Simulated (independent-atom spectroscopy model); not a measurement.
Model calculation of the angle-resolved photoelectron peak ratio of a uniform film on a substrate, with effective attenuation lengths from TPP-2M inelastic mean free paths (nominal band gaps) corrected for elastic scattering by the single-scattering albedo, Dirac-Hartree-Slater cross sections, magic-angle geometry in the dipole approximation. Angles are from the surface normal. Film Pt (20.95 g/cm³) on SiC (3.21 g/cm³), photon energy 5414.7 eV, peaks Pt 3d5/2 (film) and Si 1s (substrate).

Attenuation lengths: 2.38 nm for the film peak in the film, 2.56 nm for the substrate peak in the film and 5.94 nm in the substrate.

Question: The model is R = R∞·[1 − exp(−d/(L_f cos θ))]/exp(−d/(L_s cos θ)), with L_f and L_s the lengths of the film and substrate peaks in the film, and R∞ = 2.619 the ratio of the two bulk signals. How thick is the film?

```
emission angle (°)  film/substrate ratio
                 0                 0.373
                10                 0.380
                20                 0.399
                30                 0.435
                40                 0.496
                45                 0.541
                50                 0.601
                55                 0.681
```

Answer: d = 0.32 nm. At normal emission 1 − exp(−d/L_f) = 0.126 and exp(−d/L_s) = 0.882, which gives R ≈ 0.373.
